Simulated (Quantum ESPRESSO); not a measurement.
```
CELL_PARAMETERS angstrom
      3.07653     0.00000     0.00000
     -1.53826     2.66435     0.00000
      0.00000     0.00000    12.58370
ATOMIC_POSITIONS crystal
  C  0.00000 0.00000 0.95044
  C  0.66667 0.33333 0.35002
  C  0.33333 0.66667 0.15011
  C  0.00000 0.00000 0.54973
  C  0.33333 0.66667 0.75011
  Si 0.00000 0.00000 0.39973
  Si 0.00000 0.00000 0.80008
  Si 0.33333 0.66667 0.00008
  Si 0.66667 0.33333 0.19991
  Si 0.33333 0.66667 0.59978
```

The geometry is that of Materials Project entry mp-568619, symmetrised and not relaxed again.

Problem. What does LDA (Quantum ESPRESSO, PseudoDojo norm-conserving, 82 Ry, scalar-relativistic) give for the electronic structure near the Fermi level?

Solution. The LDA gap is indirect, 1.72 eV, from Γ to L; the smallest direct gap is 2.83 eV. 

This is not the ordinary phase of the substance.
